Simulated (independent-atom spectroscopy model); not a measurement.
Simulated ion backscattering from a thin film (Rutherford cross sections with L'Ecuyer screening, mean atomic weights, no energy loss or resonances); ideal resolution, and atoms about as light as the ion give no peak. Conditions: 2 MeV ⁴He ions, scattering angle 160°.

Task: Which composition gives this spectrum?

```
energy (keV)  relative intensity
         742                 3.7
        1679                27.9
        1838               100.0
```

In this model the signal per atom, relative to the largest, is 0.0105 for the peak at 742, 0.279 for the peak at 1679, 1.00 for the peak at 1838.

A. Y₆WO₁₂
B. Y₂W₂O₉
C. YW₃O₈
D. Y₂W₂O₇

Result: D. Assignments: 742 O, 1679 Y, 1838 W. Intensity over signal per atom gives O 3.7/0.0105 ≈ 350, Y 27.9/0.279 ≈ 100, W 100.0/1.00 ≈ 100, in the ratio 7 : 2 : 2.
